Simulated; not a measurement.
GaAs in space group Pa-3 (No. 205; Ga on 8c, As on 8c) at seven volumes, DFT-r²SCAN with PAW potentials, atoms relaxed at each in a fixed cubic cell. One row is withheld.

```tsv
V (Å³/atom)	P (GPa)
19.174	8.01
19.806	4.88
20.438	2.23
21.070	0.00
21.702	-1.88
22.335	-3.46
22.967	?
```

Problem. Fit the shown pressures and predict the withheld one.

Solution. P = (3/2)B₀(x^(7/2) − x^(5/2))[1 + (3/4)(B′ − 4)(x − 1)] with x = (V₀/V)^(2/3). Least squares on the six rows gives V₀ = 21.071 Å³/atom, B₀ = 68.1 GPa, B′ = 4.67. At V = 22.967, x = 0.9442 and P = -4.80 GPa. The run itself gave -4.79 GPa.

The workflow started from a Materials Project entry (that database holds measured and hypothetical structures alike); the Crystallography Open Database copy checked does not list it. It is not the phase usual at ambient conditions (space group No. 216). The r²SCAN relaxation kept the symmetry of its start; whether a distortion lowers the energy is not shown.

Potentials: the earlier of the program's two PAW sets.
